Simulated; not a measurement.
SiO₂:
```yaml
crystal:
  lattice:
    - [1.33689, 0.77185, 4.76482]
    - [-1.33689, 0.77185, 4.76482]
    - [0.00000, -1.54371, 4.76482]
  atoms:
    - { symbol: Si, position: [0.00000, 0.00000, 0.00000] }
    - { symbol: O, position: [0.27024, 0.27024, 0.27024] }
    - { symbol: O, position: [0.72976, 0.72976, 0.72976] }
```

Relaxed with r²SCAN. Special points in fractions of this cell's reciprocal vectors: Γ (0.000, 0.000, 0.000); T (0.500, 0.500, 0.500); H2 (0.816, 0.184, 0.500); H0 (0.500, -0.184, 0.184); L (0.500, 0.000, 0.000); S0 (0.342, -0.342, 0.000); S2 (0.658, 0.000, 0.342); F (0.500, 0.000, 0.500).

Q: List the band energies nearest the valence-band maximum at these points for the unnamed program at the r²SCAN level (PAW).

A: In eV from the valence-band maximum; about four levels below and three above (degenerate sets whole), none deeper than 8.9 eV; points with the same levels are listed once.

```json
[
 {"k": "Γ", "below": "-2.39 -2.39 -1.17 -1.17 -0.35", "above": "7.33 9.42 13.90"},
 {"k": "T", "below": "-2.37 -2.37 -1.42 -1.19 -1.19", "above": "8.32 9.43 12.78"},
 {"k": "H2", "below": "-5.88 -4.23 -1.01 -0.88", "above": "11.87 14.47 14.70"},
 {"k": "L", "below": "-4.16 -2.06 -1.67 -1.38", "above": "9.15 11.79 14.65"},
 {"k": "S0", "below": "-5.99 -4.28 -0.98 -0.91", "above": "11.90 14.67 14.74"},
 {"k": "F", "below": "-4.19 -1.92 -1.62 -0.95", "above": "8.90 11.14 13.05"}
]
```

Space group R-3m. A made-up cell: these elements were put on the sites of a structure type; the Crystallography Open Database copy checked does not list it. It is not the phase usual at ambient conditions (space group No. 92, 152, 154). The cell was relaxed with r²SCAN under the symmetry of its start; its stability against distortions is not shown here. A crystal of weakly bound layers computed without a dispersion correction: the cell and the soft elastic constants depend strongly on that.

Potentials: the later of the program's two PAW sets.
